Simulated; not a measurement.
A starting guess for In2O3:

```xyz
40
Lattice="-5.0585 5.0585 5.0585 5.0585 -5.0585 5.0585 5.0585 5.0585 -5.0585" Properties=species:S:1:pos:R:3 pbc="T T T"
In     2.5293     2.5293     2.5293
In    -2.5293     2.5293     2.5293
In     2.5293    -2.5293     2.5293
In     2.5293     2.5293    -2.5293
In     4.7176     0.0000     2.5293
In     0.3409     0.0000     7.5878
In     2.5293     4.7176     0.0000
In     7.5878     0.3409     0.0000
In     0.0000     2.5293     4.7176
In     0.0000     7.5878     0.3409
In     0.3409     5.0585     2.5293
In     4.7176     5.0585    -2.5293
In     2.5293     0.3409     5.0585
In    -2.5293     4.7176     5.0585
In     5.0585     2.5293     0.3409
In     5.0585    -2.5293     4.7176
O      3.9578     1.5762     3.8404
O      6.1592     3.4823     3.8404
O     -1.1007     3.4823     6.2766
O      1.1007     1.5762     6.2766
O      3.8404     3.9578     1.5762
O      3.8404     6.1592     3.4823
O      6.2766    -1.1007     3.4823
O      6.2766     1.1007     1.5762
O      1.5762     3.8404     3.9578
O      3.4823     3.8404     6.1592
O      3.4823     6.2766    -1.1007
O      1.5762     6.2766     1.1007
O      1.1007     3.4823     1.2181
O     -1.1007     1.5762     1.2181
O      6.1592     1.5762    -1.2181
O      3.9578     3.4823    -1.2181
O      1.2181     1.1007     3.4823
O      1.2181    -1.1007     1.5762
O     -1.2181     6.1592     1.5762
O     -1.2181     3.9578     3.4823
O      3.4823     1.2181     1.1007
O      1.5762     1.2181    -1.1007
O      1.5762    -1.2181     6.1592
O      3.4823    -1.2181     3.9578
```

Problem. What pressure and largest force component does plane-wave PAW r²SCAN find here?

Solution. 1.8 GPa and 0.29 eV/Å.

Problem. Cell and atoms are relaxed under the start's symmetry. What changes?

Solution. The volume grows by 1.2 % and the energy changes by -4 meV/atom; space group Ia-3. Structure at the end of this relaxation, on a 4×4×4 k-mesh:
```xyz
40
Lattice="-5.0790 5.0790 5.0790 5.0790 -5.0790 5.0790 5.0790 5.0790 -5.0790" Properties=species:S:1:pos:R:3 pbc="T T T"
In     2.5395     2.5395     2.5395
In    -2.5395     2.5395     2.5395
In     2.5395    -2.5395     2.5395
In     2.5395     2.5395    -2.5395
In     4.7344     0.0000     2.5395
In     0.3446     0.0000     7.6185
In     2.5395     4.7344     0.0000
In     7.6185     0.3446     0.0000
In     0.0000     2.5395     4.7344
In     0.0000     7.6185     0.3446
In     0.3446     5.0790     2.5395
In     4.7344     5.0790    -2.5395
In     2.5395     0.3446     5.0790
In    -2.5395     4.7344     5.0790
In     5.0790     2.5395     0.3446
In     5.0790    -2.5395     4.7344
O      3.9630     1.5708     3.8819
O      6.1950     3.5082     3.8819
O     -1.1160     3.5082     6.2760
O      1.1160     1.5708     6.2760
O      3.8819     3.9630     1.5708
O      3.8819     6.1950     3.5082
O      6.2760    -1.1160     3.5082
O      6.2760     1.1160     1.5708
O      1.5708     3.8819     3.9630
O      3.5082     3.8819     6.1950
O      3.5082     6.2760    -1.1160
O      1.5708     6.2760     1.1160
O      1.1160     3.5082     1.1971
O     -1.1160     1.5708     1.1971
O      6.1950     1.5708    -1.1971
O      3.9630     3.5082    -1.1971
O      1.1971     1.1160     3.5082
O      1.1971    -1.1160     1.5708
O     -1.1971     6.1950     1.5708
O     -1.1971     3.9630     3.5082
O      3.5082     1.1971     1.1160
O      1.5708     1.1971    -1.1160
O      1.5708    -1.1971     6.1950
O      3.5082    -1.1971     3.9630
```

Symmetry was held in the r²SCAN relaxation.

Potentials: the later of the program's two PAW sets.
